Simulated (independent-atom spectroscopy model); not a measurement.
X-ray reflectivity of SiC / Fe / In₂O₃ / HfN / Si

Calculated: specular X-ray reflectivity by Parratt recursion with Névot-Croce roughness and Henke factors; no beam divergence or background; θ is the grazing angle of incidence, not 2θ. Photon energy 6930.3 eV; layers from the top.

| layer | density (g/cm³) | thickness (nm) | roughness of its top (nm) |
| --- | --- | --- | --- |
| SiC | 2.79 | 2.27 | 0.34 |
| Fe | 6.81 | 41.1 | 0.22 |
| In₂O₃ | 6.7 | 14.4 | 0.67 |
| HfN | 12.55 | 7.84 | 0.89 |
| Si | 2.33 | substrate | 0.46 |

(θ (°), log₁₀ R): (0.070, 0.00), (0.090, 0.00), (0.110, -0.01), (0.130, -0.01), (0.150, -0.01), (0.170, -0.01), (0.190, -0.01), (0.210, -0.01), (0.230, -0.01), (0.250, -0.02), (0.270, -0.02), (0.290, -0.02), (0.310, -0.03), (0.330, -0.03), (0.350, -0.04), (0.370, -0.05), (0.390, -0.11), (0.410, -0.60), (0.430, -0.87), (0.450, -0.74), (0.470, -2.04), (0.490, -0.74), (0.510, -1.19), (0.530, -1.12), (0.550, -0.81), (0.570, -1.52), (0.590, -1.31), (0.610, -1.12), (0.630, -1.85), (0.650, -1.68), (0.670, -1.39), (0.690, -1.91), (0.710, -2.25), (0.730, -1.75), (0.750, -2.04), (0.770, -3.87), (0.790, -2.49), (0.810, -2.59), (0.830, -4.13), (0.850, -2.66), (0.870, -2.62), (0.890, -3.45), (0.910, -2.83), (0.930, -2.52), (0.950, -2.80), (0.970, -3.10), (0.990, -2.67), (1.010, -2.61), (1.030, -2.81), (1.050, -2.78)

The reflectivity stays below one half from 0.41° on. Away from its ends the grid shows 11 minima deeper than 0.02 in log₁₀ R, and log₁₀ R is -2.8 at 1.05°. Above the critical angle this step would barely resolve the fastest fringes.
